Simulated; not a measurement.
MgTe (zinc blende), relaxed with LDA (plane waves, PAW): a = b = c = 6.3685 Å, α = β = γ = 90.00°.

```
Property                         Result
-------------------------------  ------
gap (eV)                           2.38
ΔH_f (eV/atom)                    -0.84
B₀ by P(V) fit (GPa)               38.7
electron conductivity mass (mₑ)    0.16
```

The same phase is relaxed and computed with PBE in the same code. What are the cell and these values now?

a = b = c = 6.509 Å, α = β = γ = 90.00°.

gap (eV): 2.33
ΔH_f (eV/atom): -0.88
B₀ by P(V) fit (GPa): 33.9
electron conductivity mass (mₑ): 0.17

All cells were relaxed under the symmetry of their starts (and spin orders); stability against distortions was not tested throughout. Spin–orbit coupling is left out wherever it is not named.

Potentials: the later of the program's two PAW sets.

The program is a plane-wave DFT code.

Formation energies count from the lowest solids of the elements computed at the same level, not from gases.
